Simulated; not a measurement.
Crystals of one structure type (rock salt), relaxed and computed with plane-wave PAW PBE.

```
crystal  a (Å)  gap (eV)  ΔH_f (eV/atom)  B₀ by P(V) fit (GPa)
-------  -----  --------  --------------  --------------------
TiN      4.247      none           -1.70                   277
YN           ?         ?               ?                     ?
YP       5.670      none           -1.67                  85.3
LuN      4.762      none           -1.75                   170
```

Question: Some entries are withheld; supply them.

Answer: 
- YN, a (Å): 4.906
- YN, gap (eV): 0.21
- YN, ΔH_f (eV/atom): -1.69
- YN, B₀ by P(V) fit (GPa): 159

Standing as an ambient phase not checked: YP, rock salt; LuN, rock salt. All cells were relaxed under the symmetry of their starts (and spin orders); stability against distortions was not tested throughout. Rows with no word on spin ran without spin polarisation. Spin–orbit coupling is left out wherever it is not named.

Potentials: the later of the program's two PAW sets.

Formation energies count from the lowest solids of the elements computed at the same level, not from gases.
